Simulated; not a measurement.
A starting guess for SnO:

```yaml
crystal:
  lattice:
    - [2.87404, 2.10031, 0.00000]
    - [-2.87404, 2.10031, 0.00000]
    - [-1.04317, 0.00000, 6.20712]
  atoms:
    - { symbol: Sn, position: [0.50000, 0.00000, 0.00000] }
    - { symbol: Sn, position: [0.00000, 0.50000, 0.50000] }
    - { symbol: O, position: [0.41840, 0.41840, 0.25000] }
    - { symbol: O, position: [0.58160, 0.58160, 0.75000] }
```

Task: What pressure and largest force component does DFT-PBEsol with PAW potentials find here?

Result: -7.1 GPa and 0.26 eV/Å.

Task: Cell and atoms are relaxed under the start's symmetry. What changes?

Result: The volume shrinks by 14.2 % and the energy changes by -265 meV/atom; space group P4_2/mmc (from C2/c). Structure at the end of this first relaxation, on a coarse k-mesh:
```yaml
crystal:
  lattice:
    - [2.25632, 2.26222, 0.16593]
    - [-2.25632, 2.26222, -0.16593]
    - [-0.46060, 0.00000, 6.26320]
  atoms:
    - { symbol: Sn, position: [0.50000, 0.00000, 0.00000] }
    - { symbol: Sn, position: [0.00000, 0.50000, 0.50000] }
    - { symbol: O, position: [0.50000, 0.50000, 0.25000] }
    - { symbol: O, position: [0.50000, 0.50000, 0.75000] }
```

A made-up cell: these elements were put on the sites of a structure type; neither database checked (COD, Materials Project) lists it. It is not the phase usual at ambient conditions (space group No. 129). The cell was relaxed with PBEsol (later HSE06) under the symmetry of its start; whether a distortion lowers the energy is not shown. Spin–orbit coupling is left out wherever it is not named.

Potentials: the later of the program's two PAW sets.
